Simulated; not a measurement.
Geometry optimisation: input, command and trajectory.

```yaml
crystal:
  lattice:
    - [6.3292678423, 0.0, 0.0]
    - [-3.1646339212, 5.4813067388, 0.0]
    - [0.0, 0.0, 5.407420661]
  atoms:
    - { symbol: K, position: [0.3333333333, 0.6666666667, 0.75] }
    - { symbol: K, position: [0.6666666667, 0.3333333333, 0.25] }
    - { symbol: Hg, position: [0.0, 0.0, 0.5] }
    - { symbol: Hg, position: [0.0, 0.0, 0.0] }
    - { symbol: F, position: [0.146, 0.2919999999, 0.25] }
    - { symbol: F, position: [0.854, 0.146, 0.75] }
    - { symbol: F, position: [0.854, 0.7080000001, 0.75] }
    - { symbol: F, position: [0.146, 0.854, 0.25] }
    - { symbol: F, position: [0.7080000001, 0.854, 0.25] }
    - { symbol: F, position: [0.2919999999, 0.146, 0.75] }
basis:
  ecutwfc: 420
kpoints:
  mp_grid: { grid: [3, 3, 4] }
hamiltonian:
  xc: pbe
scf:
  occupations: { method: gaussian, width: 0.1 }
  lower_state_search: "off"
output:
  forces: true
  stress: true
  eigenvalues: true
relax:
  adjacent_minimum: "off"
  f_tol: 0.04
  max_steps: 70
  cell: { stress_tol: 0.4 }
```

```bash
dft run input.yaml --threads 1 --pin off --max-ram 2560MiB --backend cpu --events-out ev --progress --plain --runs-dir out
```

Method: DFT PBE, scalar-relativistic, plane waves, PAW.

Of 9 frames 9 are shown, positions in Å and forces in eV/Å; the SCF threshold varies from step to step. Steps run on the plane waves of an earlier cell, with a Pulay correction in the pressure. The basis is chosen afresh for the last frame, the zero of the energies, and at times for earlier ones too; energy and pressure can step there, also at an unchanged geometry. Here that happened at steps 6 (-10 meV/atom, 0.7 GPa), 9 (-3 meV/atom, 0.1 GPa); frames between the last choice of the basis and such a step carry an error that grows, as the cell changes, to that size.

```xyz
10
Lattice="6.3293 0.0000 0.0000 -3.1646 5.4813 0.0000 0.0000 0.0000 5.4074" Properties=species:S:1:pos:R:3:forces:R:3 pbc="T T T" step=1 free_energy_over_end_meV_per_atom=412.44 pressure_GPa=22.32
K     0.0000    3.6542    4.0556    0.0000    0.0000    0.0000
K     3.1646    1.8271    1.3519    0.0000    0.0000    0.0000
Hg    0.0000    0.0000    2.7037    0.0000    0.0000    0.0000
Hg    0.0000    0.0000    0.0000    0.0000    0.0000    0.0000
F     0.0000    1.6005    1.3519    0.0000    4.6158    0.0000
F     4.9432    0.8003    4.0556   -3.9974    2.3079    0.0000
F     3.1646    3.8808    4.0556    0.0000   -4.6158    0.0000
F    -1.7785    4.6810    1.3519    3.9974   -2.3079    0.0000
F     1.7785    4.6810    1.3519   -3.9974   -2.3079    0.0000
F     1.3861    0.8003    4.0556    3.9974    2.3079    0.0000
10
Lattice="6.3901 0.0000 0.0000 -3.1951 5.5340 0.0000 0.0000 0.0000 5.6706" Properties=species:S:1:pos:R:3:forces:R:3 pbc="T T T" step=2 free_energy_over_end_meV_per_atom=66.15 pressure_GPa=4.87
K     0.0000    3.6893    4.2529    0.0000    0.0000    0.0000
K     3.1951    1.8447    1.4176    0.0000    0.0000    0.0000
Hg    0.0000    0.0000    2.8353    0.0000    0.0000    0.0000
Hg    0.0000    0.0000    0.0000    0.0000    0.0000    0.0000
F     0.0000    1.7505    1.4176    0.0000    1.1553    0.0000
F     4.8741    0.8752    4.2529   -1.0005    0.5776    0.0000
F     3.1951    3.7835    4.2529    0.0000   -1.1553    0.0000
F    -1.6791    4.6588    1.4176    1.0005   -0.5776    0.0000
F     1.6791    4.6588    1.4176   -1.0005   -0.5776    0.0000
F     1.5160    0.8752    4.2529    1.0005    0.5776    0.0000
10
Lattice="6.2640 0.0000 0.0000 -3.1320 5.4247 0.0000 0.0000 0.0000 5.7816" Properties=species:S:1:pos:R:3:forces:R:3 pbc="T T T" step=3 free_energy_over_end_meV_per_atom=26.87 pressure_GPa=2.05
K     0.0000    3.6165    4.3362    0.0000    0.0000    0.0000
K     3.1320    1.8082    1.4454    0.0000    0.0000    0.0000
Hg    0.0000    0.0000    2.8908    0.0000    0.0000    0.0000
Hg    0.0000    0.0000    0.0000    0.0000    0.0000    0.0000
F     0.0000    1.7895    1.4454    0.0000    0.4158    0.0000
F     4.7142    0.8947    4.3362   -0.3601    0.2079    0.0000
F     3.1320    3.6352    4.3362    0.0000   -0.4158    0.0000
F    -1.5822    4.5300    1.4454    0.3601   -0.2079    0.0000
F     1.5822    4.5300    1.4454   -0.3601   -0.2079    0.0000
F     1.5497    0.8947    4.3362    0.3601    0.2079    0.0000
10
Lattice="6.1981 0.0000 0.0000 -3.0991 5.3678 0.0000 0.0000 0.0000 5.9197" Properties=species:S:1:pos:R:3:forces:R:3 pbc="T T T" step=4 free_energy_over_end_meV_per_atom=18.63 pressure_GPa=0.21
K     0.0000    3.5785    4.4398    0.0000    0.0000    0.0000
K     3.0991    1.7893    1.4799    0.0000    0.0000    0.0000
Hg    0.0000    0.0000    2.9599    0.0000    0.0000    0.0000
Hg    0.0000    0.0000    0.0000    0.0000    0.0000    0.0000
F     0.0000    1.7967    1.4799    0.0000    0.0485    0.0000
F     4.6421    0.8984    4.4398   -0.0420    0.0242    0.0000
F     3.0991    3.5710    4.4398    0.0000   -0.0485    0.0000
F    -1.5431    4.4694    1.4799    0.0420   -0.0242    0.0000
F     1.5431    4.4694    1.4799   -0.0420   -0.0242    0.0000
F     1.5560    0.8984    4.4398    0.0420    0.0242    0.0000
10
Lattice="6.1685 0.0000 0.0000 -3.0842 5.3420 0.0000 0.0000 0.0000 5.9565" Properties=species:S:1:pos:R:3:forces:R:3 pbc="T T T" step=5 free_energy_over_end_meV_per_atom=18.15 pressure_GPa=-0.02
K     0.0000    3.5614    4.4674    0.0000    0.0000    0.0000
K     3.0842    1.7807    1.4891    0.0000    0.0000    0.0000
Hg    0.0000    0.0000    2.9783    0.0000    0.0000    0.0000
Hg    0.0000    0.0000    0.0000    0.0000    0.0000    0.0000
F     0.0000    1.7938    1.4891    0.0000   -0.0074    0.0000
F     4.6149    0.8969    4.4674    0.0064   -0.0037    0.0000
F     3.0842    3.5482    4.4674    0.0000    0.0074    0.0000
F    -1.5307    4.4451    1.4891   -0.0064    0.0037    0.0000
F     1.5307    4.4451    1.4891    0.0064    0.0037    0.0000
F     1.5535    0.8969    4.4674   -0.0064   -0.0037    0.0000
10
Lattice="6.1685 0.0000 0.0000 -3.0842 5.3420 0.0000 0.0000 0.0000 5.9565" Properties=species:S:1:pos:R:3:forces:R:3 pbc="T T T" step=6 free_energy_over_end_meV_per_atom=8.10 pressure_GPa=0.73
K     0.0000    3.5614    4.4674    0.0000    0.0000    0.0000
K     3.0842    1.7807    1.4891    0.0000    0.0000    0.0000
Hg    0.0000    0.0000    2.9783    0.0000    0.0000    0.0000
Hg    0.0000    0.0000    0.0000    0.0000    0.0000    0.0000
F     0.0000    1.7938    1.4891    0.0000   -0.0062    0.0000
F     4.6149    0.8969    4.4674    0.0054   -0.0031    0.0000
F     3.0842    3.5482    4.4674    0.0000    0.0062    0.0000
F    -1.5307    4.4451    1.4891   -0.0054    0.0031    0.0000
F     1.5307    4.4451    1.4891    0.0054    0.0031    0.0000
F     1.5535    0.8969    4.4674   -0.0054   -0.0031    0.0000
10
Lattice="6.1447 0.0000 0.0000 -3.0724 5.3215 0.0000 0.0000 0.0000 6.1567" Properties=species:S:1:pos:R:3:forces:R:3 pbc="T T T" step=7 free_energy_over_end_meV_per_atom=3.87 pressure_GPa=0.05
K     0.0000    3.5477    4.6175    0.0000    0.0000    0.0000
K     3.0724    1.7738    1.5392    0.0000    0.0000    0.0000
Hg    0.0000    0.0000    3.0784    0.0000    0.0000    0.0000
Hg    0.0000    0.0000    0.0000    0.0000    0.0000    0.0000
F     0.0000    1.7568    1.5392    0.0000   -0.0371    0.0000
F     4.6233    0.8784    4.6175    0.0321   -0.0185    0.0000
F     3.0724    3.5647    4.6175    0.0000    0.0371    0.0000
F    -1.5509    4.4431    1.5392   -0.0321    0.0185    0.0000
F     1.5509    4.4431    1.5392    0.0321    0.0185    0.0000
F     1.5214    0.8784    4.6175   -0.0321   -0.0185    0.0000
10
Lattice="6.1016 0.0000 0.0000 -3.0508 5.2841 0.0000 0.0000 0.0000 6.2957" Properties=species:S:1:pos:R:3:forces:R:3 pbc="T T T" step=8 free_energy_over_end_meV_per_atom=3.37 pressure_GPa=-0.17
K     0.0000    3.5227    4.7217    0.0000    0.0000    0.0000
K     3.0508    1.7614    1.5739    0.0000    0.0000    0.0000
Hg    0.0000    0.0000    3.1478    0.0000    0.0000    0.0000
Hg    0.0000    0.0000    0.0000    0.0000    0.0000    0.0000
F     0.0000    1.7252    1.5739    0.0000   -0.0189    0.0000
F     4.6075    0.8626    4.7217    0.0163   -0.0094    0.0000
F     3.0508    3.5589    4.7217    0.0000    0.0189    0.0000
F    -1.5567    4.4215    1.5739   -0.0163    0.0094    0.0000
F     1.5567    4.4215    1.5739    0.0163    0.0094    0.0000
F     1.4940    0.8626    4.7217   -0.0163   -0.0094    0.0000
10
Lattice="6.1016 0.0000 0.0000 -3.0508 5.2841 0.0000 0.0000 0.0000 6.2957" Properties=species:S:1:pos:R:3:forces:R:3 pbc="T T T" step=9 free_energy_over_end_meV_per_atom=0.00 pressure_GPa=-0.02
K     0.0000    3.5227    4.7217    0.0000    0.0000    0.0000
K     3.0508    1.7614    1.5739    0.0000    0.0000    0.0000
Hg    0.0000    0.0000    3.1478    0.0000    0.0000    0.0000
Hg    0.0000    0.0000    0.0000    0.0000    0.0000    0.0000
F     0.0000    1.7252    1.5739    0.0000   -0.0175    0.0000
F     4.6075    0.8626    4.7217    0.0152   -0.0088    0.0000
F     3.0508    3.5589    4.7217    0.0000    0.0175    0.0000
F    -1.5567    4.4215    1.5739   -0.0152    0.0088    0.0000
F     1.5567    4.4215    1.5739    0.0152    0.0088    0.0000
F     1.4940    0.8626    4.7217   -0.0152   -0.0088    0.0000
```

The start puts this composition into another compound's structure type, which needn't suit it. At the end the space group is P6_3/mmc (tolerance 0.05 Å).

The run took 55 s on 1 thread of Arm Neoverse V2, on a shared host, peak memory 0.46 GiB.

The k mesh is coarse. Spin–orbit coupling is left out, which can shift energies with elements as heavy as these.